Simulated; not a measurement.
Input file for the program:

Input:
```yaml
crystal:
  lattice:
    - [5.0246349607, 0.0, 0.0]
    - [0.0, 5.0246349607, 0.0]
    - [0.0, 0.0, 7.003388257]
  atoms:
    - { symbol: Si, position: [0.2014970395, 0.2014970395, 0.0] }
    - { symbol: Si, position: [0.2985029605, 0.7014970395, 0.75] }
    - { symbol: Si, position: [0.7985029605, 0.7985029605, 0.5] }
    - { symbol: Si, position: [0.7014970395, 0.2985029605, 0.25] }
    - { symbol: O, position: [0.6027908463, 0.7393487847, 0.6787277185] }
    - { symbol: O, position: [0.7606512153, 0.1027908463, 0.4287277185] }
    - { symbol: O, position: [0.3972091537, 0.2606512153, 0.1787277185] }
    - { symbol: O, position: [0.2393487847, 0.8972091537, 0.9287277185] }
    - { symbol: O, position: [0.1027908463, 0.7606512153, 0.5712722815] }
    - { symbol: O, position: [0.2606512153, 0.3972091537, 0.8212722815] }
    - { symbol: O, position: [0.8972091537, 0.2393487847, 0.0712722815] }
    - { symbol: O, position: [0.7393487847, 0.6027908463, 0.3212722815] }
kpoints:
  mp_grid: { grid: [6, 6, 4] }
basis: { xc_grid: 2 }
hamiltonian:
  xc: pbesol
  pseudopotentials: { paw: { folder: ./paw }, kind: paw }
scf:
  occupations: { method: gaussian, width: 0.01 }
relax:
  f_tol: 0.002
  max_steps: 60
  cell: { stress_tol: 0.015 }
output: { eigenvalues: true }
```

Output (shortened):

```
Pseudopotential: Si, paw, valence charge 4
Pseudopotential: O, paw, valence charge 6
Functional definition: PBEsol
Crystal: 12 atoms, lattice volume = 176.814 Å³
Basis set: ecut = 420 eV, 3475 PW (Γ), exchange–correlation on 72×72×96 points (8 copies of the dense FFT grid, shifted against one another)
Bands: 44, of which v1, the nominal top of the filled ones, is band 32 counted from 1 (31 counted from 0)
Symmetry: 8 space group operations
Space group: P43212 (ITA 96), of the structure as read, at distance tolerance 5.6e-5 Å
k-points: 30 of 144 (time reversal used)
SCF 1 converged in 8 iterations: F = -6986.508669 eV  dr2 = 1.55e-8
relax step   1: F+E_penalty+E_count = -6986.50866916 eV  Δ(F+E_penalty+E_count) = +0.000e0 eV  max|allowed force component| = 3.427e-3 eV/Å  Δτ_max = 0.0000 Å  P = +0.021 GPa  Ω = 176.814 Å³  (8 SCF iters, dr2 threshold 1.00e-7 eV, accepted)
Crystal: 12 atoms, lattice volume = 176.857 Å³
SCF 2 converged in 5 iterations: F = -6986.508589 eV  dr2 = 2.64e-10
relax step   2: F+E_penalty+E_count = -6986.50858894 eV  Δ(F+E_penalty+E_count) = +8.022e-5 eV  max|allowed force component| = 2.384e-3 eV/Å  Δτ_max = 0.0004 Å  P = +0.010 GPa  Ω = 176.857 Å³  energy of the carried Pulay correction = -9.203e-5 eV  (5 SCF …
Crystal: 12 atoms, lattice volume = 177.044 Å³
Basis set: ecut = 420 eV, 3491 PW (Γ), exchange–correlation on 72×72×96 points (8 copies of the dense FFT grid, shifted against one another)
SCF 3 converged in 6 iterations: F = -6986.508217 eV  dr2 = 1.31e-10
relax step   3: F+E_penalty+E_count = -6986.50821658 eV  Δ(F+E_penalty+E_count) = +3.724e-4 eV  max|allowed force component| = 4.597e-3 eV/Å  Δτ_max = 0.0022 Å  P = -0.019 GPa  Ω = 177.044 Å³  energy of the carried Pulay correction = -4.966e-4 eV  (6 SCF …
Crystal: 12 atoms, lattice volume = 177.226 Å³
SCF 4 converged in 6 iterations: F = -6986.507851 eV  dr2 = 1.76e-10
relax step   4: F+E_penalty+E_count = -6986.50785069 eV  Δ(F+E_penalty+E_count) = +3.659e-4 eV  max|allowed force component| = 2.051e-3 eV/Å  Δτ_max = 0.0027 Å  P = +0.002 GPa  Ω = 177.226 Å³  energy of the carried Pulay correction = -8.878e-4 eV  (6 SCF …
Crystal: 12 atoms, lattice volume = 177.261 Å³
SCF 5 converged in 5 iterations: F = -6986.507776 eV  dr2 = 2.58e-10
relax step   5: F+E_penalty+E_count = -6986.50777599 eV  Δ(F+E_penalty+E_count) = +7.470e-5 eV  max|allowed force component| = 4.745e-5 eV/Å  Δτ_max = 0.0005 Å  P = +0.001 GPa  Ω = 177.261 Å³  energy of the carried Pulay correction = -9.637e-4 eV  (5 SCF …
Crystal: 12 atoms, lattice volume = 177.261 Å³
SCF 6 converged in 5 iterations: F = -6986.508790 eV  dr2 = 7.57e-12
relax step   6: F+E_penalty+E_count = -6986.50879015 eV  Δ(F+E_penalty+E_count) = -1.014e-3 eV  max|allowed force component| = 5.315e-5 eV/Å  Δτ_max = 0.0000 Å  P = +0.011 GPa  Ω = 177.261 Å³  stress off target by 1.27e-2 GPa  SCF on the basis re-selected at …
SCF converged after 5 iterations
Stability not checked: this state was not tested for a lower state beside it, because too few of the mixer's solves of this state at the end of the SCF gave a …
Free energy (F): -6986.508790 eV
Harris-Foulkes:  -6986.508790 eV  (|F-HF|=0.00e0)
Internal energy: -6986.508790 eV  (E = F + TS)
E sigma→0 (E₀):  -6986.508790 eV
Fermi energy:    3.838802 eV
--- Per-component energies (eV) ---
  E_band       = -373.743428
  E_kinetic    = 1548.852866
  E_local      = -4537.953163  (includes V_loc(G=0)·N_el)
  E_nonlocal   = 510.244329
  E_hartree    = 1695.741806
  E_xc         = -792.839050
  E_vxc        = -921.543290  (∫ρ·V_xc dr)
  E_paw        = -3256.244418  (= ΣΔE_a)
  E_vpaw       = -364.834352  (= ΣTr[D̂ρ^β])
  E_aug_tail   = 0.006687  (compensation charges beyond the density's cutoff)
  E_ewald      = -2154.726393
  E_core_change = 0.408546  (= ΣΔE_core)
  E_smearing   =  0.000000  (= −TS)
  E_closure    =  0.000000  (closes the sum)
  Σ components = -6986.508790   (vs F -6986.508790, Δ=0.00e0)
--- Forces (eV/Å), atoms counted from 1 ---
  atom   1  Si    -0.00004230    -0.00004230     0.00000000
  atom   2  Si     0.00004230    -0.00004230     0.00000000
  atom   3  Si     0.00004230     0.00004230     0.00000000
  atom   4  Si    -0.00004230     0.00004230     0.00000000
  atom   5  O     -0.00005315    -0.00000551     0.00000363
  atom   6  O      0.00000551    -0.00005315     0.00000363
  atom   7  O      0.00005315     0.00000551     0.00000363
  atom   8  O     -0.00000551     0.00005315     0.00000363
  atom   9  O     -0.00005315     0.00000551    -0.00000363
  atom  10  O      0.00000551     0.00005315    -0.00000363
  atom  11  O      0.00005315    -0.00000551    -0.00000363
  atom  12  O     -0.00000551    -0.00005315    -0.00000363
  max |Σ_I F_I| component: 2.67e-18 eV/Å
--- Stress (GPa, compression-positive) ---
        0.012712       0.000000       0.000000
        0.000000       0.012712       0.000000
        0.000000       0.000000       0.007827
  P = ⅓ Tr σ = 0.0111 GPa (0.111 kbar)
--- Band table (eV; the first three rows and the last of 30) ---
  k-point 0: bands = ["-18.2568", "-17.3649", "-17.3649", "-16.2029", "-16.1644", "-16.1623", "-16.1480", "-16.1480", "-8.4754", "-6.3522", "-6.3522", "-4.7255", "-4.6259", "-4.6259", "-4.1349", "-3.9804", "-1.8774", "-1.8652", "-1.8652", "-1.3141", …
  k-point 1: bands = ["-18.1946", "-17.7274", "-16.9659", "-16.3082", "-16.1614", "-16.1605", "-16.1508", "-16.1496", "-8.2982", "-7.1193", "-5.6446", "-4.8200", "-4.5965", "-4.5202", "-4.2371", "-4.0829", "-1.8331", "-1.8206", "-1.7491", "-1.2592", …
  k-point 2: bands = ["-18.0129", "-18.0129", "-16.5882", "-16.5882", "-16.1560", "-16.1560", "-16.1552", "-16.1552", "-7.8107", "-7.8107", "-5.1179", "-5.1179", "-4.4415", "-4.4415", "-4.3107", "-4.3107", "-1.7795", "-1.7795", "-1.4530", "-1.4530", …
  k-point 29: bands = ["-17.3331", "-17.3331", "-17.3331", "-17.3331", "-16.2183", "-16.2183", "-16.2183", "-16.2183", "-6.3803", "-6.3803", "-6.3803", "-6.3803", "-4.0152", "-4.0152", "-4.0152", "-4.0152", "-1.9089", "-1.9089", "-1.9089", "-1.9089", …
--- Relaxed structure (5 steps of the walk, 5 accepted, 1 SCFs on fresh bases) ---
  F+E_penalty+E_count = -6986.50879015 eV   max|allowed force component| = 5.315e-5 eV/Å   (the final SCF, on the basis selected at the relaxed cell)
  cell:  # Å, volume = 177.2610 Å³
    - [5.0284247467958005, 0.0, 0.0]
    - [0.0, 5.0284247467958005, 0.0]
    - [0.0, 0.0, 7.01050415059245]
  atoms:
    - { symbol: Si, position: [0.2019705388207417, 0.2019705388207417, 0.0] }
    - { symbol: Si, position: [0.2980294611792583, 0.7019705388207417, 0.75] }
    - { symbol: Si, position: [0.7980294611792581, 0.7980294611792581, 0.5] }
    - { symbol: Si, position: [0.7019705388207417, 0.2980294611792583, 0.25] }
    - { symbol: O, position: [0.6018508143226703, 0.7395955546066881, 0.6782988967868866] }
    - { symbol: O, position: [0.7604044453933118, 0.10185081432267029, 0.4282988967868865] }
    - { symbol: O, position: [0.39814918567732976, 0.2604044453933118, 0.17829889678688646] }
    - { symbol: O, position: [0.23959555460668816, 0.8981491856773297, 0.9282988967868868] }
    - { symbol: O, position: [0.10185081432267029, 0.7604044453933118, 0.5717011032131134] }
    - { symbol: O, position: [0.2604044453933118, 0.39814918567732976, 0.8217011032131135] }
    - { symbol: O, position: [0.8981491856773297, 0.23959555460668816, 0.07170110321311357] }
    - { symbol: O, position: [0.7395955546066881, 0.6018508143226703, 0.32170110321311357] }
```

Cost: about 40 core-seconds (a rough figure) on shared cores.

Space group P4_32_12. The first step of the workflow began from a Materials Project structure, measured or hypothetical; the Crystallography Open Database files this formula in space group No. 96, but the cells were not matched. It is α-cristobalite, whose mirror image has space group No. 92 and the same energy. The phase usual at ambient conditions is α-quartz (space group No. 152 or 154). The cell was relaxed with PBEsol under the symmetry of its start; whether a distortion lowers the energy is not shown.

Potentials: the earlier of the program's two PAW sets. The files were generated under PBE; for other functionals the program regenerates the frozen cores, and for LDA and PBEsol the local potential too.

The program is a plane-wave DFT code.
